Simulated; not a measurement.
Li3BrO (anti-perovskite, Pm-3m), PBE in a plane-wave PAW code. The conduction-band minimum lies at Γ, with 1 equivalent valley. Second derivatives d²E/dk² of the lowest band at one valley (eV·Å²), along Cartesian directions:

```json
[
 {"direction": "[100]", "d²E/dk²": "17.55"},
 {"direction": "[010]", "d²E/dk²": "17.55"},
 {"direction": "[001]", "d²E/dk²": "17.55"},
 {"direction": "[110]", "d²E/dk²": "17.56"},
 {"direction": "[101]", "d²E/dk²": "17.56"},
 {"direction": "[011]", "d²E/dk²": "17.56"}
]
```

Problem. Find the principal effective masses, the density-of-states mass and the conductivity mass.

Solution. Off-diagonal terms follow from H_xy = H[110] − (H_xx + H_yy)/2, and m*/mₑ = 7.620 eV·Å² over each eigenvalue: 0.43, 0.43, 0.43. One valley's DOS mass (m₁m₂m₃)^(1/3) = 0.43, conductivity mass 3/(Σ 1/mᵢ) = 0.43 mₑ.

Problem. What effective density of states Nc follows at 300 K for parabolic valleys?

Solution. Nc = 2.509e19 × 1 × (0.43)^(3/2) ≈ 7.1e18 cm⁻³.

The workflow started from a Materials Project entry (that database holds measured and hypothetical structures alike); the Crystallography Open Database files this formula in space group No. 221, but the cells were not matched. Whether it is the stable phase at ambient conditions was not checked. The PBE relaxation kept the symmetry of its start; whether a distortion lowers the energy is not shown. Scalar-relativistic: spin–orbit coupling is off unless named, which matters more the heavier the elements.

Potentials: the later of the program's two PAW sets.

Edges and masses are those of Kohn–Sham bands, whose gap is no quasiparticle gap.
